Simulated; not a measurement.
Ti3C2Cl2:
```yaml
crystal:
  lattice:
    - [3.17509, 0.00000, 0.00000]
    - [-1.58754, 2.74971, 0.00000]
    - [0.00000, 0.00000, 42.00000]
  atoms:
    - { symbol: Cl, position: [0.00000, 0.00000, 0.40513] }
    - { symbol: Ti, position: [0.33333, 0.66667, 0.44555] }
    - { symbol: C, position: [0.66667, 0.33333, 0.46987] }
    - { symbol: Ti, position: [0.00000, 0.00000, 0.50000] }
    - { symbol: C, position: [0.33333, 0.66667, 0.53013] }
    - { symbol: Ti, position: [0.66667, 0.33333, 0.55445] }
    - { symbol: Cl, position: [0.00000, 0.00000, 0.59487] }
```
Free-standing layer in the xy plane with vacuum along z and no interaction between images.

In-plane strain on the r²SCAN+D4-relaxed layer, atoms relaxed; r²SCAN+D4 in a plane-wave PAW code. Strained cells keep their symmetry and size, so buckling under compression is not allowed; words on stability below refer to the unstrained layer.

```csv
strain x / y (%),ΔE (meV/atom),tension xx (N/m),tension yy (N/m),thickness (Å),work function (eV)
-4 / -4,55.0,-19.08,-19.08,8.16,4.23
-2 / -2,13.2,-8.83,-8.83,8.06,4.36
-1 / 0,1.3,-3.39,-0.79,7.99,4.47
0 / 0,0.0,0.00,0.00,7.97,4.50
1 / 0,1.2,3.17,0.78,7.95,4.54
2 / 2,12.1,7.46,7.46,7.88,4.64
4 / 4,46.4,13.74,13.74,7.80,4.77
```

Space group P-3m1 (M3X2T2 MXene-type). The layer was typed in or built on a layer type; whether it exists free-standing was not checked. The r²SCAN+D4 relaxation kept the symmetry of its start; whether a distortion lowers the energy is not shown. The run is not spin-polarised.

Potentials: the later of the program's two PAW sets.
